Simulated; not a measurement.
Data:

SnGe in space group P-6m2 (No. 187; Sn on 1a, Ge on 1f), a = b = 3.825 Å, c = 3.711 Å, α = β = 90.00°, γ = 120.00°.

This is the PBEsol-relaxed structure.

All from DFT-PBEsol with PAW potentials, unless another level is named. Give the electronic character.

metallic (no gap).

Next, the formation energy from the elements (no fitted shifts)?

0.18 eV/atom.

Next, the density of states at the Fermi level?

0.49 states/eV per atom (mean over ±0.08 eV).

Next, the gap with spin–orbit coupling?

none (metallic).

A made-up cell: these elements were put on the sites of a structure type; neither database checked (COD, Materials Project) lists it. Its standing as an ambient phase is unchecked. The cell was relaxed with PBEsol under the symmetry of its start; of distortions, only those at the zone centre were tested. The references are the lowest solids computed at this level, not always the standard phases. Spin–orbit coupling is left out wherever it is not named.

Potentials: the earlier of the program's two PAW sets. The files were generated under PBE; for other functionals the program regenerates the frozen cores, and for LDA and PBEsol the local potential too.
